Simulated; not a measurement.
Computed with an electronic-structure code (plane waves, PAW, 500 eV cutoff): r²SCAN, scalar-relativistic, collinear spin, 12×12×10 k-mesh, Gaussian smearing of 0.05 eV. The datasets are the program's generated set soft_2.

The calculation on XS, where X is one element, gave:

```json
{
 "Space group": "P-6m2 (No. 187)",
 "Conventional cell": "a = 3.624 Å, b = 3.624 Å, c = 3.815 Å, α = 90.00°, β = 90.00°, γ = 120.00°",
 "Volume": "21.69 Å³/atom",
 "Band gap": "zero (metallic)",
 "Density of states at the Fermi level": "1.2 states/(eV·atom)",
 "Magnetic state": "ferromagnetic",
 "Site spin moments": "X 0.20 μB",
 "Spin moment of the cell": "0.24 μB",
 "Bader charges": "X 1.36; S -1.36 e",
 "f electrons (orthogonalised atomic orbitals)": "X 1.69",
 "Formation energy from the elements (0 K, uncorrected)": "-1.47 eV/atom"
}
```

Sites: X on 1a, S on 1f.

**Question.** Which element is X?
A. Ac
B. Pa
C. Fr
D. Bi

**Answer.** B. X is Pa, so the compound is PaS.

This is a trial structure: such lanthanide and actinide compounds mostly take the rock-salt structure.

For elements this heavy, spin–orbit coupling would shift levels and gaps; it isn't included here. The run wasn't fully tested for a lower electronic state. Site moments are of spin, integrated over atomic spheres.

Time and hardware: 5 of the runs behind this (inputs of 2 atoms) took 87 s to 2.4 min of wall time each (median 2.2 min), on 2 threads of Arm Neoverse V1. Launch command: `dft run input.yaml --threads 2 --pin off --max-ram 3072MiB --backend cpu --events-out ev --progress --plain --runs-dir out`. The hosts were shared with other jobs. The program was a development build.
